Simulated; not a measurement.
ZnSnN$_{2}$:
```
CELL_PARAMETERS angstrom
      1.58223     0.91350     5.13544
     -1.58223     0.91350     5.13544
      0.00000    -1.82700     5.13544
ATOMIC_POSITIONS crystal
  Zn 0.00000 0.00000 0.00000
  Sn 0.50000 0.50000 0.50000
  N  0.75275 0.75275 0.75275
  N  0.24725 0.24725 0.24725
```

Relaxed with PBEsol. Special points in fractions of this cell's reciprocal vectors: Γ (0.000, 0.000, 0.000); T (0.500, 0.500, 0.500); H2 (0.812, 0.188, 0.500); H0 (0.500, -0.188, 0.188); L (0.500, 0.000, 0.000); S0 (0.344, -0.344, 0.000); S2 (0.656, 0.000, 0.344); F (0.500, 0.000, 0.500).

Task: List the band energies nearest the valence-band maximum at these points for plane-wave PAW PBEsol.

Result: In eV from the valence-band maximum; about four levels below and three above (degenerate sets whole), none deeper than 8.9 eV; points with the same levels are listed once.

```
k                           below                above
--  -----------------------------  -------------------
Γ   -1.03 -1.03 -0.83 -0.18 -0.18  0.71 3.33 8.18 8.18
T         -0.64 -0.64 -0.62 -0.62       3.13 3.74 7.82
H2        -4.15 -3.56 -1.55 -1.51       3.86 4.46 7.06
L         -2.75 -2.65 -2.13 -1.41       3.00 4.16 6.89
S0        -4.73 -3.37 -1.81 -1.38       3.69 5.13 6.68
F         -3.21 -2.91 -0.11 -0.06       0.68 3.54 7.51
```

Space group R-3m. The start of the workflow was typed in or built on a structure type; neither database checked (COD, Materials Project) lists it. It is a hypothetical layered cell, not the known wurtzite-derived phase of ZnSnN$_{2}$. Symmetry was held in the PBEsol relaxation. At this level the phase is mechanically unstable. Its formation energy is positive at this level. Spin–orbit coupling is left out wherever it is not named.

Potentials: the earlier of the program's two PAW sets. The files were generated under PBE; for other functionals the program regenerates the frozen cores, and for LDA and PBEsol the local potential too.
